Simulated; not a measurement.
Mn5Ge3:
```yaml
crystal:
  lattice:
    - [7.19117, 0.00000, 0.00000]
    - [-3.59559, 6.22774, 0.00000]
    - [0.00000, 0.00000, 5.00007]
  atoms:
    - { symbol: Mn, position: [0.24126, 0.24126, 0.75000] }
    - { symbol: Mn, position: [0.75874, 0.75874, 0.25000] }
    - { symbol: Mn, position: [0.00000, 0.24126, 0.25000] }
    - { symbol: Mn, position: [0.00000, 0.75874, 0.75000] }
    - { symbol: Mn, position: [0.75874, 0.00000, 0.75000] }
    - { symbol: Mn, position: [0.24126, 0.00000, 0.25000] }
    - { symbol: Mn, position: [0.33333, 0.66667, 0.00000] }
    - { symbol: Mn, position: [0.66667, 0.33333, 0.00000] }
    - { symbol: Mn, position: [0.66667, 0.33333, 0.50000] }
    - { symbol: Mn, position: [0.33333, 0.66667, 0.50000] }
    - { symbol: Ge, position: [0.60516, 0.00000, 0.25000] }
    - { symbol: Ge, position: [0.39484, 0.00000, 0.75000] }
    - { symbol: Ge, position: [0.60516, 0.60516, 0.75000] }
    - { symbol: Ge, position: [0.39484, 0.39484, 0.25000] }
    - { symbol: Ge, position: [0.00000, 0.60516, 0.25000] }
    - { symbol: Ge, position: [0.00000, 0.39484, 0.75000] }
```
The run is spin-polarised; directions of the spins, atom by atom: ↑ ↑ ↑ ↑ ↑ ↑ ↑ ↑ ↑ ↑ ↓ ↓ ↓ ↓ ↓ ↓.

Relaxed with r²SCAN.

Give the Bader charges and basin volumes of the independent atoms, the unnamed program at the r²SCAN level (PAW).



| atom | Bader charge (e) | Bader volume (Å³) |
|---|---|---|
| Mn1 | +0.54 | 12.9 |
| Mn7 | +0.39 | 11.1 |
| Ge11 | -0.80 | 17.1 |

Space group P6_3/mcm. The first step of the workflow began from a Materials Project structure, measured or hypothetical; the Crystallography Open Database copy checked does not list it. Whether it is the stable phase at ambient conditions was not checked. Symmetry was held in the r²SCAN relaxation; whether a distortion lowers the energy is not shown. Magnetic state: ferromagnetic, not a proven ground state. Other orbital occupations within this spin state were not tried.

Potentials: the later of the program's two PAW sets.
